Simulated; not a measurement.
CaCd2Sb2:
```
CaCd2Sb2
1.0
    4.68143     0.00000     0.00000
   -2.34071     4.05424     0.00000
    0.00000     0.00000     7.62558
Ca Cd Sb
1 2 2
Direct
  0.00000   0.00000   0.00000
  0.33333   0.66667   0.63005
  0.66667   0.33333   0.36995
  0.33333   0.66667   0.23811
  0.66667   0.33333   0.76189
```

Relaxed with r²SCAN.

Q: Give the Bader charges and basin volumes of the independent atoms, the unnamed program at the r²SCAN level (PAW).

A: 

```
atom  Bader charge (e)  Bader volume (Å³)
----  ----------------  -----------------
Ca1              +1.44               15.5
Cd2              +0.37               23.8
Sb4              -1.09               40.8
```

Space group P-3m1. The first step of the workflow began from a Materials Project structure, measured or hypothetical; the Crystallography Open Database files this formula in space group No. 164, but the cells were not matched. Its standing as an ambient phase is unchecked. The r²SCAN relaxation kept the symmetry of its start; whether a distortion lowers the energy is not shown. Scalar-relativistic: spin–orbit coupling is off unless named, which matters more the heavier the elements.

Potentials: the later of the program's two PAW sets.
